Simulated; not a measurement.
W2CS2:
```yaml
crystal:
  lattice:
    - [3.04810, 0.00000, 0.00000]
    - [-1.52405, 2.63973, 0.00000]
    - [0.00000, 0.00000, 38.00000]
  atoms:
    - { symbol: S, position: [0.00000, 0.00000, 0.42233] }
    - { symbol: W, position: [0.66667, 0.33333, 0.46478] }
    - { symbol: C, position: [0.00000, 0.00000, 0.50000] }
    - { symbol: W, position: [0.33333, 0.66667, 0.53522] }
    - { symbol: S, position: [0.00000, 0.00000, 0.57767] }
```
The layer is periodic in x and y and isolated along z.

Relaxed with r²SCAN+D4.

All from plane-wave PAW r²SCAN+D4, unless another level is named. Give the highest zone-centre frequency.

656 cm^-1.

Predict the Bader charges.

S -0.69, W +1.49, C -1.61 e.

Give the dynamical stability at Γ.

no clearly imaginary mode.

Space group P-3m1 (M2XT2 MXene (hcp sites)-type). The layer was typed in or built on a layer type; whether it exists free-standing was not checked. Symmetry was held in the r²SCAN+D4 relaxation. No spin polarisation was allowed. As this level gives no gap, phonon frequencies hold no LO–TO term and depend on the k-mesh and smearing (Fermi–Dirac, 0.1 eV here). Spin–orbit coupling is left out wherever it is not named.

Potentials: the later of the program's two PAW sets.
